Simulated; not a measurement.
Eu (hcp, P6_3/mmc), relaxed with PBEsol (plane waves, PAW): a = b = 3.7965 Å, c = 6.0985 Å, α = β = 90.00°, γ = 120.00°.

```
Item                                                                           Result
---------------------------  --------------------------------------------------------
spin order and moments (μB)  ferromagnetic; net 7.52 per atom; largest site about 7.5
```

### Question
The same phase is relaxed and computed with r²SCAN in the same code. What are the cell and these values now?

### Answer
a = b = 3.976 Å, c = 6.283 Å, α = β = 90.00°, γ = 120.00°.

- spin order and moments (μB) = ferromagnetic; net 8.18 per atom; largest site about 8.1

The 4f shell is in the valence, and the state reached may lie above the lowest one. Spin orders computed, not proven ground states: hcp Eu, ferromagnetic with both PBEsol and r²SCAN. Hcp is not the usual ambient phase of Eu, which is bcc. All cells were relaxed under the symmetry of their starts (and spin orders); stability against distortions was not tested throughout. No Hubbard U is applied. Scalar-relativistic: spin–orbit coupling is off unless named, which matters more the heavier the elements.

Potentials: the later of the program's two PAW sets.

The program is a plane-wave DFT code.
